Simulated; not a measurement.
Unnamed-code input:

Unnamed-code input:
```yaml
crystal:
  lattice:
    - [-2.1432039102, 2.1432039102, 4.9385766333]
    - [2.1432039102, -2.1432039102, 4.9385766333]
    - [2.1432039102, 2.1432039102, -4.9385766333]
  atoms:
    - { symbol: La, position: [0.0015999594, 0.0015999594, 0.0] }
    - { symbol: Si, position: [0.2381692702, 0.7381692702, 0.5] }
    - { symbol: Si, position: [0.7381692702, 0.2381692702, 0.5] }
    - { symbol: Si, position: [0.5869887966, 0.5869887966, 0.0] }
    - { symbol: Ir, position: [0.3455727036, 0.3455727036, 0.0] }
kpoints:
  mp_grid: { grid: [13, 13, 13] }
  band_path:
    path:
      - [[0.0, 0.0, 0.0], [0.0, 0.0, 0.5], [0.25, 0.25, 0.25], [0.0, 0.5, 0.0], [0.0, 0.0, 0.0], [0.5, 0.5, -0.5], [0.2970829212, 0.7029170788, -0.2970829212]]  # Γ-X-P-N-Γ-M-S
      - [[-0.2970829212, 0.2970829212, 0.2970829212], [0.0, 0.0, 0.0]]  # S_0-Γ
      - [[0.0, 0.0, 0.5], [-0.0941658424, 0.0941658424, 0.5]]  # X-R
      - [[0.5, 0.5, -0.0941658424], [0.5, 0.5, -0.5]]  # G-M
    npoints: 12
hamiltonian:
  xc: r2scan
  pseudopotentials: { kind: paw }
scf:
  n_extra_bands: 10
  convergence: { dr2_threshold: 0.0000000001 }
  occupations: { method: gaussian, width: 0.05 }
checkpoint: { write: metal.run }
output:
  forces: true
  stress: true
  eigenvalues: true
  cutoff_correction: 700 eV
  dos:
    e_range: [-15.0, 12.0]
    de: 0.05
    nscf_kmesh: { grid: [20, 20, 20] }
    projected: { site_lists: { cell: [Ir, La, Si] } }
```

Output (shortened):

```
La: projections on atomic orbitals take those of the free atom [Kr 4d10] 4f0 5s2 5p6 5d1 6s2, of charge +0.00 (hamiltonian.pseudopotentials.projection_atoms) …
Pseudopotentials: kind: paw
Pseudopotential: La, paw, valence charge 11
Pseudopotential: Si, paw, valence charge 4
Pseudopotential: Ir, paw, valence charge 17
Functional definition: r2SCAN
Crystal: 5 atoms, lattice volume = 90.738 Å³
Basis set: ecut = 500 eV, 2307 PW (Γ), exchange–correlation on 180×180×180 points (64 copies of the dense FFT grid, shifted against one another)
Bands: 30, of which v1, the nominal top of the filled ones, is band 20 counted from 1 (19 counted from 0)
Symmetry: 8 space group operations
Space group: I4mm (ITA 107), of the structure as read, at distance tolerance 4.5e-5 Å
k-points: 196 of 2197 (time reversal used)
PAW frozen core: La, regenerated for the run's functional
PAW frozen core: Si, regenerated for the run's functional
PAW frozen core: Ir, regenerated for the run's functional
Initial wavefunctions: pseudopotential atomic-orbital guess
Eigensolver: davidson
Functional: x = r2scan, c = r2scan; τ floored in thin density (d = 2e-4 eV/Å³)
SCF iter   1: F=—  HF=-20135.015229 eV  |F-HF|=—  |Δ(HF+E_count)|=         —  Δρ=1.33e-2  dr2=3.45e-1  dr2_τ=1.09e-1  ethr=1.77e-3  ⟨swp⟩=5.4  Hψ=26574  notcnv=0  defer=13
all-band conjugate gradients solve this SCF's bands
preconditioner: auto → Kerker (q_TF=auto, 2.380 Å⁻¹)
SCF iter   2: F=—  HF=-20135.069098 eV  |F-HF|=—  |Δ(HF+E_count)|=   5.39e-2  Δρ=5.03e-3  dr2=2.62e-2  dr2_τ=1.71e-2  ethr=8.63e-4  ⟨swp⟩=2.6  Hψ=10538  notcnv=0  defer=597
SCF iter   3: F=—  HF=-20135.070186 eV  |F-HF|=—  |Δ(HF+E_count)|=   1.09e-3  Δρ=2.78e-3  dr2=1.02e-2  dr2_τ=2.85e-4  ethr=6.55e-5  ⟨swp⟩=3.0  Hψ=9151  notcnv=0  defer=597
SCF iter   4: F=—  HF=-20135.069770 eV  |F-HF|=—  |Δ(HF+E_count)|=   4.15e-4  Δρ=5.60e-4  dr2=3.03e-4  dr2_τ=1.55e-5  ethr=2.56e-5  ⟨swp⟩=2.8  Hψ=9957  notcnv=0  defer=597
SCF iter   5: F=—  HF=-20135.069847 eV  |F-HF|=—  |Δ(HF+E_count)|=   7.63e-5  Δρ=1.51e-4  dr2=4.48e-5  dr2_τ=1.15e-6  ethr=7.58e-7  ⟨swp⟩=2.0  Hψ=9779  notcnv=0  defer=597
SCF iter   6: F=—  HF=-20135.069849 eV  |F-HF|=—  |Δ(HF+E_count)|=   2.42e-6  Δρ=5.20e-5  dr2=4.51e-6  dr2_τ=2.24e-7  ethr=1.12e-7  ⟨swp⟩=2.0  Hψ=8248  notcnv=0  defer=597
SCF iter   7: F=—  HF=-20135.069849 eV  |F-HF|=—  |Δ(HF+E_count)|=   5.03e-8  Δρ=1.42e-5  dr2=4.19e-7  dr2_τ=5.58e-9  ethr=1.13e-8  ⟨swp⟩=2.9  Hψ=8436  notcnv=0  defer=597
SCF iter   8: F=—  HF=-20135.069793 eV  |F-HF|=—  |Δ(HF+E_count)|=   5.60e-5  Δρ=3.34e-6  dr2=2.90e-8  dr2_τ=2.85e-10  ethr=1.05e-9  ⟨swp⟩=3.0  Hψ=8886  notcnv=0  defer=597
SCF iter  10: F=-20135.069793 eV  HF=-20135.069793 eV  |F-HF|=3.64e-12  |Δ(HF+E_count)|=  1.46e-11  Δρ=1.03e-7  dr2=1.28e-11  dr2_τ=3.57e-13  ethr=1.00e-12  ⟨swp⟩=10.8  Hψ=25391  notcnv=0
SCF 1 converged in 10 iterations: F = -20135.069793 eV  dr2 = 1.28e-11
NSCF: frozen V_eff on 112 k-points
NSCF: frozen V_eff on 641 k-points
SCF converged after 10 iterations
Free energy (F): -20135.069793 eV
Harris-Foulkes:  -20135.069793 eV  (|F-HF|=3.64e-12)
Internal energy: -20135.067993 eV  (E = F + TS)
E sigma→0 (E₀):  -20135.068893 eV
Entropy (-TS):   -0.001800 eV (-0.360 meV/atom)
Estimated correction to a cutoff of 700 eV: -0.005568 eV
Fermi energy:    13.448473 eV
--- Per-component energies (eV) ---
  E_band       = -236.609124
  E_kinetic    = 942.518964
  E_local      = -2510.575062  (includes V_loc(G=0)·N_el)
  E_nonlocal   = 240.904534
  E_hartree    = 1007.694461
  E_xc         = -546.373252
  E_vxc        = -650.226230  (∫ρ·V_xc dr)
  E_paw        = -16245.754668  (= ΣΔE_a)
  E_vpaw       = -310.201319  (= ΣTr[D̂ρ^β])
  E_aug_tail   = 0.000013  (compensation charges beyond the density's cutoff)
  E_vtau       = 35.580982  (kinetic-family band-sum trace: ∫τ·v_τ [+ j·A + Jᵃ·Aᵃ] dr)
  E_ewald      = -3023.005301
  E_core_change = -0.477680  (= ΣΔE_core)
  E_smearing   = -0.001800  (= −TS)
  E_closure    =  0.000000  (closes the sum)
  Σ components = -20135.069793   (vs F -20135.069793, Δ=0.00e0)
  [band-id]    e_kinetic+e_local+e_nonlocal+2·e_hartree+e_vxc+e_vpaw+e_augmentation_tail+e_vtau = -236.609198   (vs E_band -236.609124, Δ=-7.32e-5)
--- Forces (eV/Å), atoms counted from 1 ---
  atom   1  La     0.00000000     0.00000000     0.00089310
  atom   2  Si     0.00000000     0.00000000     0.00045215
  atom   3  Si     0.00000000     0.00000000     0.00045215
  atom   4  Si     0.00000000     0.00000000    -0.00225444
  atom   5  Ir     0.00000000     0.00000000     0.00045806
  max |Σ_I F_I| component: 1.01e-6 eV/Å
--- Stress (GPa, compression-positive) ---
       -0.000834       0.000000       0.000000
        0.000000      -0.000834       0.000000
        0.000000       0.000000      -0.000529
  P = ⅓ Tr σ = -0.0007 GPa (-0.007 kbar)
  The stress holds the Pulay correction. Without it, at fixed plane waves, as pw.x and ABINIT print it: P = -0.0389 GPa
  The stress includes an estimate of the error left by incomplete SCF convergence (largest component 0.0000 GPa).
--- Band table (eV; the first three rows and the last of 196) ---
  k-point 0: bands = ["-80.7966", "-37.1199", "-37.1199", "-37.0954", "-20.1125", "-3.6703", "-3.4056", "-3.4056", "0.9828", "6.3315", "6.4129", "7.9191", "7.9191", "8.9955", "9.9924", "10.1166", "10.5658", "11.7087", "11.7087", "13.4692", "13.4692", "14.7963", "15.5706", "15.8635", "16.0060", "16.0060", "16.2894", "16.4429", "16.7223", "16.7223"]
  k-point 1: bands = ["-80.7966", "-37.1201", "-37.1201", "-37.0953", "-20.1104", "-3.6652", "-3.4371", "-3.4225", "1.1105", "6.1961", "6.3252", "7.7296", "8.0163", "9.2116", "10.0498", "10.2267", "10.4870", "11.7765", "11.8763", "12.8045", "13.3457", "14.9120", "15.6593", "15.9481", "15.9886", "15.9985", "16.3015", "16.4533", "16.5349", "16.8112"]
  k-point 2: bands = ["-80.7966", "-37.1205", "-37.1205", "-37.0952", "-20.1046", "-3.6539", "-3.5105", "-3.4687", "1.4657", "5.7392", "6.2522", "7.5347", "8.2411", "9.4005", "9.8358", "10.3902", "10.6733", "11.6581", "11.9559", "12.3405", "13.2131", "15.0576", "15.8325", "15.9333", "15.9713", "16.0238", "16.3258", "16.4455", "16.4842", "17.0866"]
  k-point 195: bands = ["-80.7966", "-37.1201", "-37.1200", "-37.0954", "-20.1086", "-3.8627", "-3.4364", "-3.4092", "2.0777", "4.7318", "6.0770", "8.2947", "8.3695", "8.5160", "10.1354", "10.4837", "10.7217", "11.2672", "13.2662", "14.1426", "14.3188", "15.1835", "15.2574", "15.6173", "15.9758", "16.0736", "16.1049", "16.2480", "16.3992", "16.4017"]
  band table: 30 of 30 bands, residual norms ≤ 1.0e-3 eV
```

Cost: roughly 7 core-minutes on shared cores.

The workflow started from a Materials Project entry (that database holds measured and hypothetical structures alike); the Crystallography Open Database files this formula in space group No. 107, but the cells were not matched. Whether it is the stable phase at ambient conditions was not checked. The r²SCAN relaxation kept the symmetry of its start; whether a distortion lowers the energy is not shown. The run is not spin-polarised. Spin–orbit coupling is left out wherever it is not named.

Potentials: the later of the program's two PAW sets.

The unnamed code is a plane-wave DFT program.
